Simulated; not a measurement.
Ru2C in space group P-3m1 (No. 164; C on 1a, Ru on 2d) at seven volumes, plane-wave PAW PBEsol, shape and atoms relaxed at each. One row is withheld.

```
V (Å³/atom)  P (GPa)
-----------  -------
10.008         36.55
10.338         22.03
10.668          9.95
10.997         -0.01
11.327             ?
11.657        -14.80
11.987        -19.94
```

Q: Fit the shown pressures and predict the withheld one.

A: P = (3/2)B₀(x^(7/2) − x^(5/2))[1 + (3/4)(B′ − 4)(x − 1)] with x = (V₀/V)^(2/3). Least squares on the six rows gives V₀ = 10.999 Å³/atom, B₀ = 297 GPa, B′ = 5.65. At V = 11.327, x = 0.9806 and P = -8.03 GPa. The run itself gave -8.23 GPa.

A made-up cell: these elements were put on the sites of a structure type; neither database checked (COD, Materials Project) lists it. Its standing as an ambient phase is unchecked. Symmetry was held in the PBEsol relaxation; of distortions, only those at the zone centre were tested. No spin polarisation was allowed.

Potentials: the earlier of the program's two PAW sets. The files were generated under PBE; for other functionals the program regenerates the frozen cores, and for LDA and PBEsol the local potential too.
